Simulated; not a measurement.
Mg3S2O and its competing phases

Computed with DFT PBE, scalar-relativistic, plane waves, PAW. All cells share a 420 eV cutoff and Γ-centred k meshes spaced at most about 0.3 Å⁻¹ (2π included). No spin polarisation.

Formation energies are uncorrected and refer to the elements' standard structures at the same level (O₂ as a molecule).

Temperature and zero-point effects are left out. The reference form of S is held partly by dispersion forces, which this level lacks.

The competitors are the elements and 13 reference phases of this chemical system (from databases or known types, among them Mg2SO, MgO, MgO2, MgS, MgS2, MgS2O7, MgS3, MgSO4), relaxed at the same level; other known phases may be missing.

The candidate was reached from: Li2PrO3 type (Cmmm).

```
Mg S O
1.0
     2.48038   -5.71425    0.00000
     2.48038    5.71425    0.00000
     0.00000    0.00000    3.49555
Mg S O
3 2 1
Direct
  0.50000 0.50000 0.00000
  0.87583 0.12417 0.50000
  0.12417 0.87583 0.50000
  0.65293 0.34707 0.50000
  0.34707 0.65293 0.50000
  0.00000 0.00000 0.00000
```

The lowest competing mixture at this composition:

```
phase      space group             source  share of atoms  ΔE_f (eV/atom)
  MgO  Fm-3m (No. 225)  Materials Project          0.3333          -2.685
  MgS  Fm-3m (No. 225)      textbook type          0.6667          -1.444
```

Question: What are the hull's energy here, the candidate's formation energy and its margin?

Answer: The hull lies at -1.858 eV/atom, the weighted sum of the last column. The candidate has -1.601 eV/atom, which is 0.26 eV/atom above it. The candidate matches no cell in the subsets of the Crystallography Open Database and the Materials Project at hand. A phase this far over the hull is unlikely to be made.
